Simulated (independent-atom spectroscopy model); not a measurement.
**Angle-resolved photoemission from 0.86 nm B₄C on MgO**

Calculated: angle-resolved photoelectron peak ratio of a uniform film on a substrate, with effective attenuation lengths from TPP-2M inelastic mean free paths (nominal band gaps) corrected for elastic scattering by the single-scattering albedo, Dirac-Hartree-Slater cross sections, magic-angle geometry in the dipole approximation. Angles are from the surface normal. Film B₄C (2.47 g/cm³) on MgO (3.58 g/cm³), photon energy 1486.7 eV, peaks B 1s (film) and Mg 1s (substrate).

Attenuation lengths: 2.93 nm for the film peak in the film, 0.613 nm for the substrate peak in the film and 0.545 nm in the substrate.

The ratio is R = R∞·[1 − exp(−d/(L_f cos θ))]/exp(−d/(L_s cos θ)), with L_f and L_s the first two lengths and R∞ = 0.4557 the ratio of the bulk signals, which holds the third.

```
emission angle (°)  film/substrate ratio
                 0                 0.472
                10                 0.488
                20                 0.544
                30                 0.662
                40                 0.906
                45                  1.13
                50                  1.48
                55                  2.11
```
